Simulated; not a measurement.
### Question
AlCr$_{2}$C in space group P6_3/mmc (No. 194; Al on 2d, Cr on 4f, C on 2a) is relaxed with DFT-r²SCAN with PAW potentials. What lattice parameters of the conventional cell result?

### Answer
a = 2.824 Å, c = 12.634 Å.

### Question
Give the free coordinates with the occupied sites.

### Answer
In one choice of origin and axes:

```
atom  site  symmetry       x       y       z
----  ----  --------  ------  ------  ------
Al      2d      -6m2  0.6667  0.3333  0.2500
Cr      4f       3m.  0.3333  0.6667  0.0846
C       2a      -3m.  0.0000  0.0000  0.0000
```

### Question
Is it a metal or does it have a gap at this level?

### Answer
No gap at this level.

Symmetry was held in the r²SCAN relaxation; of distortions, only those at the zone centre were tested. The run is not spin-polarised.

Potentials: the earlier of the program's two PAW sets.
